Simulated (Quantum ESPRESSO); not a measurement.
# Band energies of GeSe2

```xyz
6
Lattice="-2.8933 2.8933 4.8084 2.8933 -2.8933 4.8084 2.8933 2.8933 -4.8084" Properties=species:S:1:pos:R:3 pbc="T T T"
Ge     0.0000     2.8933     2.4042
Ge     0.0000     0.0000     0.0000
Se     1.4467     1.4413     3.6063
Se     4.3347     1.4467     1.2021
Se     1.4467     1.4520    -1.2021
Se    -1.4413     1.4467     6.0105
```

norm-conserving PBE (stringent potentials; Quantum ESPRESSO, 124 Ry, no spin-orbit coupling); path ΓXYSΓZS1NPY1Z,XP; energies in eV from the valence-band maximum.

```csv
k (1/Å),point,band 66,band 67,band 68,band 69,band 70,band 71,band 72,band 73
0.00,Γ,-2.07,-2.07,-0.35,-0.35,0.00,1.71,2.09,2.35
0.19,,-1.97,-1.97,-0.85,-0.40,-0.20,2.10,2.22,2.72
0.38,,-1.94,-1.61,-1.01,-0.68,-0.48,2.27,2.30,3.42
0.58,,-1.86,-1.19,-1.11,-0.53,-0.40,2.03,2.04,3.46
0.77,X,-2.18,-1.01,-1.01,-0.30,-0.30,1.75,1.75,3.62
0.77,Y,-2.28,-1.16,-1.16,-0.46,-0.46,1.95,1.95,3.81
1.11,S,-2.27,-1.69,-0.99,-0.93,-0.22,1.78,2.11,2.95
1.30,,-2.22,-1.41,-1.16,-0.77,-0.19,2.10,2.43,3.26
1.48,,-2.04,-1.62,-1.06,-0.78,-0.31,2.37,2.56,3.23
1.67,,-1.98,-1.93,-0.81,-0.46,-0.15,2.11,2.31,2.61
1.85,Γ,-2.07,-2.07,-0.35,-0.35,0.00,1.71,2.09,2.35
2.02,,-2.04,-2.04,-0.45,-0.45,-0.39,1.94,2.06,2.58
2.18,,-2.02,-2.02,-1.10,-0.61,-0.61,1.90,1.95,3.19
2.34,,-2.13,-2.09,-1.74,-0.64,-0.64,1.58,1.61,3.02
2.51,Z,-2.23,-2.03,-2.03,-0.60,-0.60,1.41,1.41,2.74
2.51,S1,-2.27,-1.69,-0.99,-0.93,-0.22,1.78,2.11,2.95
2.70,,-2.34,-1.53,-1.04,-0.81,-0.21,2.09,2.29,3.30
2.89,N,-2.53,-1.35,-1.12,-0.75,-0.39,2.24,2.46,3.75
3.02,,-2.38,-1.31,-1.05,-0.74,-0.38,2.21,2.30,3.79
3.16,,-2.30,-1.18,-0.92,-0.69,-0.41,2.05,2.12,3.72
3.43,P,-2.55,-0.77,-0.77,-0.72,-0.72,1.99,1.99,3.56
3.57,,-2.30,-0.94,-0.91,-0.62,-0.45,1.87,2.00,3.56
3.72,,-2.23,-1.07,-1.04,-0.54,-0.29,1.80,1.98,3.75
3.86,Y1,-2.28,-1.16,-1.16,-0.46,-0.46,1.95,1.95,3.81
4.11,,-2.30,-1.55,-1.55,-0.59,-0.59,1.72,1.72,3.11
4.23,,-2.27,-1.83,-1.83,-0.60,-0.60,1.50,1.50,2.84
4.35,Z,-2.23,-2.03,-2.03,-0.60,-0.60,1.41,1.41,2.74
4.35,X,-2.18,-1.01,-1.01,-0.30,-0.30,1.75,1.75,3.62
4.68,P,-2.55,-0.77,-0.77,-0.72,-0.72,1.99,1.99,3.56
```

The PBE gap is indirect, 1.41 eV, from Γ to Z; the smallest direct gap is 1.71 eV.

Spin-orbit splittings are left out.

Geometry relaxed with PBEsol.

The structure is a Materials Project entry; no match was found in the copy of COD used, and its stability was not checked.
